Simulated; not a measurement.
How far is this TaF4 from the hull?

The calculation used an electronic-structure code, DFT PBE, scalar-relativistic, plane waves, PAW. Settings: cutoff 420 eV, Γ-centred meshes spaced at most about 0.3 Å⁻¹, and about 0.25 Å⁻¹ or finer for metals (2π included), Gaussian smearing. Spin is collinear in cells that carry moments; the others ran without spin or lost their moments.

The zero of energy is the elements' standard structures at the same level (F₂ as a molecule); no fitted shifts are applied.

Temperature and zero-point effects are left out. Weakly bound directions are ill-defined at this level, which has no dispersion term (TaF4 P4/mmm, TaF5 C2/m). Spin–orbit coupling, which can matter for Ta, is left out. Another magnetic order may lie lower.

The competitors are the elements and 2 reference phases of this chemical system (from databases or known types: TaF3, TaF5), relaxed at the same level; other known phases may be missing.

The candidate was reached from: ordered vacancies on the cation sites of fluorite.

```cif
data_structure
_symmetry_space_group_name_H-M 'P4/mmm'
_symmetry_Int_Tables_number 123
_cell_length_a 3.5542
_cell_length_b 3.5542
_cell_length_c 6.1776
_cell_angle_alpha 90.000
_cell_angle_beta 90.000
_cell_angle_gamma 90.000
_cell_volume 78.04
loop_
_atom_site_label
_atom_site_type_symbol
_atom_site_symmetry_multiplicity
_atom_site_Wyckoff_symbol
_atom_site_fract_x
_atom_site_fract_y
_atom_site_fract_z
_atom_site_occupancy
Ta1 Ta 1 a 0.00000 0.00000 0.00000 1
F1 F 4 i 0.50000 0.00000 0.18353 1
```

Q: Is it stable, and against what?

A: Not stable. Its formation energy is -2.809 eV/atom. The lowest competing mixture at this composition is this:

| phase | space group | source | share of atoms | ΔE_f (eV/atom) |
| --- | --- | --- | --- | --- |
| Ta | - | element | 0.0400 | -0.0011 |
| TaF5 | C2/m (No. 12) | Materials Project | 0.9600 | -3.235 |

The lowest database cell of Ta (-0.0011) lies slightly below the reference, hence the non-zero entry.

The mixture lies at -3.106 eV/atom, and the candidate lies 0.30 eV/atom above it. The candidate matches no cell in the subsets of the Crystallography Open Database and the Materials Project at hand. A phase this far over the hull is unlikely to be made. It carries parallel moments up to 0.5 μB.
